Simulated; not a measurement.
TiZn: reading a single point

```yaml
crystal:
  lattice:
    - [3.07937, 0.00000, 0.00000]
    - [0.00000, 3.07937, 0.00000]
    - [0.00000, 0.00000, 3.07937]
  atoms:
    - { symbol: Zn, position: [0.50000, 0.50000, 0.50000] }
    - { symbol: Ti, position: [0.00000, 0.00000, 0.00000] }
```

Single point with r2SCAN, no spin polarisation. Cutoff 500 eV, PAW datasets, 8×8×8 Γ-centred k mesh, gaussian filling (width 0.0318 eV).

Task: Is the cell too large or too small?

Result: The pressure is 5.5 GPa (compression positive), so with the atoms held at these fractions the cell would first expand.

Task: What is the formation energy?

Result: -0.23 eV an atom against the elements' usual phases (free molecules for gases, crystals otherwise, with no correction for O₂ or N₂), so it is bound against them; other compounds may still compete. Relaxing would lower it.

Task: Is there a gap?

Result: It is a metal, with about 0.33 states/eV a cell as the mean within 0.25 eV of the Fermi level, mostly Ti d (84 %).

Task: How is the charge shared?

Result: Bader charges in e: Ti +1.09, Zn -1.09. In the mean Ti gives up most and Zn takes most.

Origin: a known structure type with other elements, at an estimated volume, so it need not be a known compound.

Cost: the run behind this (2 atoms in its input) needed 17 s on one thread (processor not recorded). Command: `dft run input.yaml --threads 1 --pin off --max-ram 2560MiB --backend cpu --events-out ev --progress --plain --runs-dir out`. The program was a development build.
